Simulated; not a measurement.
HfO₂ in space group Pbca (No. 61; Hf on 8c, O on 8c, O on 8c), PBEsol (plane waves, PAW), all energies at zero smearing, with the estimated change up to a 700 eV cutoff added, with one set of potentials and settings (totals compare only within such a set). Cell of 24 atoms (8 Hf, 16 O): -133808.257 eV.

```json
[
 {"element": "Hf", "reference phase": "P6_3/mmc, 2 atoms in the cell", "E (eV/atom)": "-15598.8041"},
 {"element": "O", "reference phase": "C2/m, 4 atoms in the cell, spin-polarised", "E (eV/atom)": "-558.3609"}
]
```

Formation energy per atom, worked out: (-133808.257 − 8×(-15598.8041) − 16×(-558.3609))/24 = -3.502 eV/atom (-338 kJ per mol of atoms), at 0 K, without zero-point energy or fitted corrections.

The first step of the workflow began from a Materials Project structure, measured or hypothetical; the Crystallography Open Database files this formula in space group No. 61, but the cells were not matched. It is not the phase usual at ambient conditions (space group No. 14, 29). Symmetry was held in the PBEsol relaxation; its stability against distortions is not shown here. The run is not spin-polarised. The references are the lowest solids computed at this level, not always the standard phases (solids in place of the gases). Spin–orbit coupling is left out wherever it is not named.

Potentials: the earlier of the program's two PAW sets. The files were generated under PBE; for other functionals the program regenerates the frozen cores, and for LDA and PBEsol the local potential too.
